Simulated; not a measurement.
A starting guess for Re:

```xyz
6
Lattice="2.7610 0.0000 0.0000 -1.3805 2.3911 0.0000 0.0000 0.0000 13.3680" Properties=species:S:1:pos:R:3 pbc="T T T"
Re     0.0000     0.0000     8.9120
Re     0.0000     1.5941    11.1400
Re     0.0000     0.0000     0.0000
Re     0.0000     1.5941     2.2280
Re     0.0000     0.0000     4.4560
Re     1.3805     0.7970     6.6840
```

Problem. What pressure and largest force component does the unnamed program at the PBEsol level (PAW) find here?

Solution. -4.1 GPa and 0.04 eV/Å.

Problem. Cell and atoms are relaxed under the start's symmetry. What changes?

Solution. The volume shrinks by 1.1 % and the energy changes by -2 meV/atom; space group P-6m2. Structure at the end of this first relaxation, on a coarse k-mesh:
```xyz
6
Lattice="2.7530 0.0000 0.0000 -1.3765 2.3841 0.0000 0.0000 0.0000 13.3030" Properties=species:S:1:pos:R:3 pbc="T T T"
Re     0.0000     0.0000     8.8692
Re     0.0000     1.5894    11.0839
Re     0.0000     0.0000     0.0000
Re     0.0000     1.5894     2.2191
Re     0.0000     0.0000     4.4337
Re     1.3765     0.7947     6.6515
```

The start of the workflow was typed in or built on a structure type; neither database checked (COD, Materials Project) lists it. It is not the phase usual at ambient conditions (space group No. 194). The cell was relaxed with PBEsol under the symmetry of its start; whether a distortion lowers the energy is not shown. The run is not spin-polarised. Spin–orbit coupling is left out wherever it is not named.

Potentials: the later of the program's two PAW sets.
